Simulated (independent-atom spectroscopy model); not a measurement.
**MgH₁₂SO₉: calculated X-ray and electron spectroscopy data**

Density 1.706 g/cm³ (from a DFT-relaxed cell); formula mass 213 g/mol; mass fractions Mg 11.4 %, H 5.7 %, S 15.1 %, O 67.8 %.

**X-ray fluorescence.** Simulated primary fluorescence of a thick homogeneous sample (Sherman equation, xraylib cascade cross sections); no secondary enhancement or detector response. Only a fixed set of main lines is modelled (Kα, Kβ; from Sc Lℓ, Lη, Lα, Lβ1-4,6,15, Lγ1-3; from Gd Mα and Mβ, which are rough), and Siegbahn partners within 80 eV are merged at their weighted mean. Lines under 1 keV or 0.3 % are left out.

Conditions: 30 keV photons, incidence 60°, take-off 40° from the surface.

| energy (keV) | assignment | relative intensity | depth (μm) |
| --- | --- | --- | --- |
| 1.254 | Mg Kα1,2 | 2.8 | 1.9 |
| 2.307 | S Kα1,2 | 100.0 | 7.5 |
| 2.464 | S Kβ1,3 | 7.4 | 8.9 |

The depth is the 1/e sampling depth of each line in this geometry.

**Photon attenuation.** Computed as the mass-weighted sum of elemental attenuation coefficients from the Elam tables.

```tsv
hν (keV)	μ/ρ (cm²/g)	half-value layer (mm)	photo (%)	coherent (%)	incoherent (%)
8.048	26.37	0.154	97.8	1.7	0.5
10	14.03	0.290	96.6	2.4	1.0
21.6	1.575	2.58	82.2	7.4	10.4
80	0.1927	21.1	10.5	6.5	83.0
115	0.1617	25.1	3.9	3.9	92.2
122.1	0.1578	25.7	3.3	3.6	93.1
150	0.1460	27.8	1.8	2.6	95.6
227	0.1256	32.3	0.6	1.4	98.1
300	0.1132	35.9	0.3	0.9	98.9
356	0.1059	38.4	0.2	0.7	99.2
```

**Photoelectron survey.** Simulated without chemical shifts from Dirac-Slater cross sections, dipole angular factors and TPP-2M paths; analyser transmission is flat. The TPP-2M gap parameter is set to 0, which shortens the paths if the solid is an insulator. At this photon energy non-dipole terms are ignored and TPP-2M is extrapolated. Listed are full shells bound by more than 14 eV, with kinetic energy above 150 eV and area above 1 % of the strongest (a doublet is listed only if both partners pass the cuts on binding and kinetic energy, and then whole if its stronger partner passes 1 %); Auger lines and the 2s levels of N, O and F are left out, and shallow levels are bands in real solids.

Conditions: photon energy 2984.3 eV, 90° between source and analyser.

Peaks as binding energy (eV) (assignment, relative intensity): 88.6 (Mg 2s, 3.2), 162.5 (S 2p3/2, 2.8), 163.6 (S 2p1/2, 1.4), 230.9 (S 2s, 8.8), 532.0 (O 1s, 100.0), 1303.0 (Mg 1s, 37.7), 2472.0 (S 1s, 39.6).

**X-ray optical constants.** Calculated from Henke scattering factors for independent atoms, n = 1 − δ + iβ; rough below about 100 eV and near edges. The attenuation length counts photoabsorption alone, and no critical angle is given where β exceeds 0.3 δ.

```csv
hν (eV),δ,β,attenuation length (μm),critical angle (°)
183.3,8.303e-03,2.801e-03,0.192,–
457,1.380e-03,1.732e-04,1.25,3.01
929.7,4.276e-04,7.915e-05,1.34,1.68
1486.7,1.699e-04,1.928e-05,3.44,1.06
2293.2,7.109e-05,3.850e-06,11.2,0.683
4030,2.339e-05,7.918e-07,30.9,0.392
5414.7,1.291e-05,2.529e-07,72.1,0.291
6330,9.428e-06,1.373e-07,114,0.249
12398.4,2.440e-06,9.483e-09,839,0.127
24800,6.077e-07,5.633e-10,7060,0.0632
```

The total electron density is 0.541 per Å³.
